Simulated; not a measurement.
MnF₂:
```xyz
6
Lattice="3.4320 -3.4320 0.0000 3.4320 3.4320 0.0000 0.0000 0.0000 3.2731" Properties=species:S:1:pos:R:3 pbc="T T T"
Mn     3.4320     0.0000     1.6365
Mn     0.0000     0.0000     0.0000
F      2.0804     0.0000     0.0000
F      4.7836     0.0000     0.0000
F      3.4320     2.0804     1.6365
F      3.4320    -2.0804     1.6365
```
The run started spin-polarised and ended antiferromagnetic, with the moments of the two Mn atoms opposed.

Relaxed with PBEsol. Special points in fractions of this cell's reciprocal vectors: Γ (0.000, 0.000, 0.000); Y (-0.500, 0.500, 0.000); C0 (-0.500, 0.500, 0.000); Σ0 (0.500, 0.500, 0.000); Z (0.000, 0.000, 0.500); A0 (0.500, 0.500, 0.500); E0 (-0.500, 0.500, 0.500); T (-0.500, 0.500, 0.500); S (0.000, 0.500, 0.000); R (0.000, 0.500, 0.500).

Question: List the band energies nearest the valence-band maximum at these points for PBEsol (plane waves, PAW).

Answer: In eV from the valence-band maximum; about four levels below and three above (degenerate sets whole), none deeper than 8.9 eV; points with the same levels are listed once.

| k | below | above |
|---|---|---|
| Γ ↑ | -1.47 -1.29 -0.38 -0.07 | 2.04 2.45 2.99 |
| Y ↑ | -1.46 -1.21 -0.55 -0.07 | 2.54 2.98 2.99 |
| Z ↑ | -1.45 -1.19 -0.50 -0.23 | 2.74 2.78 2.90 |
| A0 ↑ | -1.46 -1.31 -0.52 -0.06 | 2.71 2.75 2.98 |
| S ↑ | -1.42 -1.26 -0.07 0.00 | 2.45 2.92 2.96 |
| R ↑ | -1.46 -1.31 -0.61 -0.03 | 2.72 2.76 2.98 |

Space group P4_2/mnm (rutile). The cell was relaxed with PBEsol under the symmetry of its start, as lowered by the spin order; of distortions, only those at the zone centre were tested. Spin order of the final state: antiferromagnetic, chosen from 5 collinear starts compared on coarse meshes (ties went to the first, and starts can fall back to one state), not a proven ground state. No Hubbard U is applied. Point labels and valley counts follow the cell and symmetry of the run, lower than the named group.

Potentials: the later of the program's two PAW sets.
